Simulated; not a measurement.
An input:

Input:
```yaml
crystal:
  lattice:
    - [0.0, 2.83, 2.83]
    - [2.83, 0.0, 2.83]
    - [2.83, 2.83, 0.0]
  atoms:
    - { symbol: Ge, position: [0.5, 0.5, 0.5] }
    - { symbol: Ge, position: [0.75, 0.75, 0.75] }
kpoints:
  mp_grid: { grid: [7, 7, 7] }
basis: { xc_grid: 2 }
hamiltonian:
  xc: pbe
  dispersion: d3bj
  pseudopotentials: { kind: paw }
scf:
  occupations: { method: gaussian, width: 0.05 }
relax:
  f_tol: 0.02
  max_steps: 150
  cell: {}
output: { eigenvalues: true }
```

Q: How many symmetry operations and irreducible k-points will the run report?

A: 48 operations, 20 of 343 k-points.

Q: With a cutoff of 420 eV, how many plane waves at Γ?

A: 893.

It took around 4 core-seconds (rough) on shared server cores.

Space group Fd-3m (diamond). Symmetry was held in the PBE+D3(BJ) relaxation.

Potentials: the later of the program's two PAW sets.

The program is a plane-wave DFT code.
